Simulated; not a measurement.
## In₃B₂As and its competing phases

All numbers below come from an electronic-structure code, DFT PBE, scalar-relativistic, plane waves, PAW. Settings: cutoff 420 eV, Γ-centred meshes spaced at most about 0.3 Å⁻¹, and about 0.25 Å⁻¹ or finer for metals (2π included), Gaussian smearing. No spin polarisation.

Formation energies are uncorrected and refer to the elements' standard structures at the same level.

Temperature and zero-point effects are left out. The reference form of As is held partly by dispersion forces, which this level lacks.

The competitors are the elements and 5 reference phases of this chemical system (from databases or known types: B6As, BAs, In3B, InAs, InB), relaxed at the same level; other known phases may be missing.

The candidate was reached from: NaFe2O3 type (P-3m1).

```
In B As
1.0
     3.70188    0.00000    0.00000
    -1.85094    3.20592    0.00000
     0.00000    0.00000    9.20646
In B As
3 2 1
Cartesian
  0.0000 2.1373 6.5414
  1.8509 1.0686 2.6651
  0.0000 0.0000 0.0000
  0.0000 2.1373 1.3680
  1.8509 1.0686 7.8384
  0.0000 0.0000 4.6032
```

The lowest competing mixture at this composition:

```tsv
phase	space group	source	share of atoms	ΔE_f (eV/atom)
In	-	element	0.3889	-0.0017
B6As	R-3m (No. 166)	Materials Project	0.3889	-0.174
InAs	F-43m (No. 216)	Materials Project	0.2222	-0.244
```

The lowest database cell of In (-0.0017) lies slightly below the reference, hence the non-zero entry.

Question: What are the hull's energy here, the candidate's formation energy and its margin?

Answer: The hull lies at -0.123 eV/atom, the weighted sum of the last column. The candidate has 0.757 eV/atom, which is 0.88 eV/atom above it. The candidate matches no cell in the subsets of the Crystallography Open Database and the Materials Project at hand. A phase this far over the hull is unlikely to be made.
